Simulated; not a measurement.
NaF:
```
CELL_PARAMETERS angstrom
      0.00000     2.54526     2.54526
      2.54526     0.00000     2.54526
      2.54526     2.54526     0.00000
ATOMIC_POSITIONS crystal
  Na 0.00000 0.00000 0.00000
  F  0.25000 0.25000 0.25000
```

x, y and z are the axes in which the lattice vectors are written.

Q: Give the high-frequency dielectric tensor and the Born effective charge tensors of the independent atoms from DFPT, plane-wave PAW PBEsol.

A: 
ε∞:
```
1.71  0.00  0.00
0.00  1.71  0.00
0.00  0.00  1.71
```
Z* of atom 1 (Na), rows: field, columns: displacement, in e:
```
0.97  0.00  0.00
0.00  0.97  0.00
0.00  0.00  0.97
```
Z* of atom 2 (F), rows: field, columns: displacement, in e:
```
-0.97   0.00   0.00
 0.00  -0.97   0.00
 0.00   0.00  -0.97
```

Space group F-43m (zinc blende). The start of the workflow was typed in or built on a structure type; neither database checked (COD, Materials Project) lists it. It is not the phase usual at ambient conditions (space group No. 225). The PBEsol relaxation kept the symmetry of its start; phonons on a q-mesh show no instability.

Potentials: the later of the program's two PAW sets.
